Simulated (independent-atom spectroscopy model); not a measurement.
Ion backscattering of HfGa₂

Material: HfGa₂, density 10.139 g/cm³ (from a cell in the Crystallography Open Database). Calculated for a thin film: kinematic factor at the mean atomic weight, Rutherford cross section in the laboratory frame with L'Ecuyer screening, area = atoms × cross section. Energy loss, isotope splitting and nuclear resonances are left out, resolution is ideal, and atoms about as light as the ion give no peak.

Conditions: 0.2 MeV ¹H ions, scattering angle 170°.

```tsv
energy (keV)	assignment	relative intensity	kinematic factor	cross section (b/sr)
188.9	Ga	39.0	0.9443	30.8
195.6	Hf	100.0	0.9778	158
```

**Question.** How do the shares of the listed intensity compare with the atomic fractions?

**Answer.** Hf: 71.9 % of the intensity, 33.3 % of the atoms; Ga: 28.1 % of the intensity, 66.7 % of the atoms. The Rutherford cross section grows roughly as Z².
